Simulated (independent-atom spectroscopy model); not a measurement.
**X-ray reflectivity of InSb / SiC**

Simulated: specular X-ray reflectivity by Parratt recursion with Névot-Croce roughness and Henke factors; no beam divergence or background; θ is the grazing angle of incidence, not 2θ. Photon energy 17479.3 eV; layers from the top.

| layer | density (g/cm³) | thickness (nm) | roughness of its top (nm) |
| --- | --- | --- | --- |
| InSb | 5.05 | 42.4 | 0.23 |
| SiC | 3.21 | substrate | 0.97 |

(θ (°), log₁₀ R): (0.060, -0.01), (0.070, -0.01), (0.080, -0.02), (0.090, -0.02), (0.100, -0.03), (0.110, -0.03), (0.120, -0.04), (0.130, -0.07), (0.140, -0.30), (0.150, -0.71), (0.160, -0.93), (0.170, -1.36), (0.180, -1.19), (0.190, -1.45), (0.200, -1.82), (0.210, -1.65), (0.220, -1.69), (0.230, -2.02), (0.240, -2.17), (0.250, -2.01), (0.260, -2.07), (0.270, -2.35), (0.280, -2.48), (0.290, -2.35), (0.300, -2.36), (0.310, -2.57), (0.320, -2.76), (0.330, -2.66), (0.340, -2.61), (0.350, -2.74), (0.360, -2.96), (0.370, -2.95), (0.380, -2.86), (0.390, -2.91), (0.400, -3.09), (0.410, -3.20), (0.420, -3.12), (0.430, -3.09), (0.440, -3.20), (0.450, -3.35)

The reflectivity stays below one half from 0.14° on. Away from its ends the grid shows 7 minima deeper than 0.02 in log₁₀ R, and log₁₀ R is -3.4 at 0.45°.
